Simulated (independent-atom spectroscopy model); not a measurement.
## X-ray reflectivity of Rh / Si

Model calculation of the specular X-ray reflectivity by Parratt recursion with Névot-Croce roughness and Henke factors; no beam divergence or background; θ is the grazing angle of incidence, not 2θ. Photon energy 10000 eV; layers from the top.

```csv
layer,density (g/cm³),thickness (nm),roughness of its top (nm)
Rh,11.59,2.27,0.76
Si,2.33,substrate,0.43
```

(θ (°), log₁₀ R): (0.100, -0.02), (0.150, -0.04), (0.200, -0.32), (0.250, -0.58), (0.300, -0.78), (0.350, -0.95), (0.400, -1.10), (0.450, -1.25), (0.500, -1.39), (0.550, -1.53), (0.600, -1.67), (0.650, -1.81), (0.700, -1.96), (0.750, -2.10), (0.800, -2.25), (0.850, -2.40), (0.900, -2.55), (0.950, -2.71), (1.000, -2.88), (1.050, -3.05), (1.100, -3.23), (1.150, -3.41), (1.200, -3.60), (1.250, -3.80), (1.300, -3.99), (1.350, -4.19), (1.400, -4.37), (1.450, -4.54), (1.500, -4.67), (1.550, -4.78), (1.600, -4.86), (1.650, -4.92), (1.700, -4.97), (1.750, -5.02), (1.800, -5.07), (1.850, -5.12), (1.900, -5.18), (1.950, -5.25), (2.000, -5.32), (2.050, -5.40)

The reflectivity stays below one half from 0.2° on. Away from its ends the grid shows no minima deeper than 0.02 in log₁₀ R, and log₁₀ R is -5.4 at 2.05°.
